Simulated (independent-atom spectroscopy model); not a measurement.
## CeEuB₁₂: electron backscattering and penetration

Material: CeEuB₁₂, density 4.931 g/cm³ (from a DFT-relaxed cell). Monte Carlo simulation with 6000 electron tracks, free-atom Dirac elastic cross sections and the Joy-Luo stopping power; no straggling, secondaries or channelling.

Beam tilt 30° from the normal.

```tsv
beam (keV)	backscatter coefficient	mean exit energy / beam energy	depth holding 99 % of tracks (nm)	median deposition depth (nm)	radius holding 90 % of exits (nm)
15	0.37	0.72	1100	340	650
30	0.38	0.73	3600	1100	2000
50	0.41	0.73	8100	2400	4800
```

Run: 3.2 s of CPU time on 1 thread of Intel(R) Xeon(R) Processor @ 2.60GHz (shared host), peak memory 0.87 GiB.
